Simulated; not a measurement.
Question: Write an input for a single-point calculation of CuAt with PBEsol (scalar-relativistic), a cutoff of 600 eV (density cutoff 5 times that), a Γ-centred 4×4×4 mesh and Gaussian smearing of 0.05 eV, without spin polarisation. Forces, stress and eigenvalues are wanted. The structure:
```
CELL_PARAMETERS angstrom
4.7865851093 0.0000000000 0.0000000000
-2.3932925547 4.1453043020 0.0000000000
0.0000000000 0.0000000000 7.8739876305
ATOMIC_POSITIONS crystal
Cu 0.3333333333 0.6666666667 0.0000000000
Cu 0.6666666667 0.3333333333 0.5000000000
At 0.3333333333 0.6666666667 0.3850000000
At 0.6666666667 0.3333333333 0.8850000000
```

Answer: 
```yaml
crystal:
  lattice:
    - [4.7865851093, 0.0, 0.0]
    - [-2.3932925547, 4.145304302, 0.0]
    - [0.0, 0.0, 7.8739876305]
  atoms:
    - { symbol: Cu, position: [0.3333333333, 0.6666666667, 0.0] }
    - { symbol: Cu, position: [0.6666666667, 0.3333333333, 0.5] }
    - { symbol: At, position: [0.3333333333, 0.6666666667, 0.385] }
    - { symbol: At, position: [0.6666666667, 0.3333333333, 0.885] }
basis:
  ecutwfc: 600
  ecutrho_ratio: 5
kpoints:
  mp_grid: { grid: [4, 4, 4] }
hamiltonian:
  xc: pbesol
scf:
  occupations: { method: gaussian, width: 0.05 }
output:
  forces: true
  stress: true
  eigenvalues: true
```

Launched as:
```sh
dft run input.yaml --threads 4 --pin off --max-ram 4096MiB --backend cpu --events-out ev --progress --plain --runs-dir out
```

Run as written, it has 88 valence electrons, 5275 plane waves at Γ, 12 symmetry operations and 12 irreducible k-points; it took 9 SCF iterations in all. It ran for 3.6 s on 4 threads of Arm Neoverse V2 (shared host), peak memory 0.69 GiB.

The cell came from substitution into a structure type; whether the compound takes it is for experiment to say.
